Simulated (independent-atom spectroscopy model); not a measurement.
## Microprobe k-ratios of FeI₂

Material: FeI₂, density 5.39 g/cm³ (from a cell in the Crystallography Open Database). Simulated microprobe data: single-scattering Monte Carlo (8000 tracks, Dirac elastic cross sections, Joy-Luo stopping), k-ratios against notional pure-element standards, absorption on the way out, no fluorescence or Coster-Kronig feeding. H to Be give no line.

Beam 20 keV at normal incidence, take-off angle 40°.

```tsv
line	mass share (%)	k-ratio	k / mass fraction	escaping fraction	mean depth (nm)
Fe Kα	18.0	0.180	1.00	0.86	430
I Lα	82.0	0.802	0.98	0.87	480
```

Run: 0.84 s of CPU time on 1 thread of Intel(R) Xeon(R) Processor @ 2.60GHz (shared host), peak memory 0.87 GiB. The time includes the standards where they had not yet been cached.
